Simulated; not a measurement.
**Two-dimensional Ti2FNO, first-principles data**

Ti2FNO:
```yaml
crystal:
  lattice:
    - [2.98029, 0.00000, 0.00000]
    - [-1.49015, 2.58101, 0.00000]
    - [0.00000, 0.00000, 35.00000]
  atoms:
    - { symbol: O, position: [0.00000, 0.00000, 0.43465] }
    - { symbol: Ti, position: [0.33333, 0.66667, 0.46135] }
    - { symbol: N, position: [0.66667, 0.33333, 0.49742] }
    - { symbol: Ti, position: [0.00000, 0.00000, 0.52961] }
    - { symbol: F, position: [0.33333, 0.66667, 0.56535] }
```
Free-standing layer in the xy plane with vacuum along z and no interaction between images.

Method: plane-wave PAW r²SCAN+D4. Lattice and atoms are relaxed at this level; other levels are named.

### Structure

```yaml
In-plane lattice: a = 2.980 Å
distance_between_the_outermost_nuclei: 4.57 Å
```

### Electronic structure

```yaml
electronic_character: metallic
work_function: 4.32 from the upper, 6.00 eV from the lower vacuum level
step_of_the_vacuum_level_across_the_layer: 1.68 eV
```

### Charges

```yaml
bader_charges: O -1.19, Ti +1.79 to +2.06, N -1.86, F -0.79 e
```

Space group P3m1 (Janus MXene-type). The layer was typed in or built on a layer type; whether it exists free-standing was not checked. The r²SCAN+D4 relaxation kept the symmetry of its start; its stability against distortions is not shown here. No spin polarisation was allowed. Without spin polarisation and U, an open-shell compound can come out a false metal.

Potentials: the later of the program's two PAW sets.
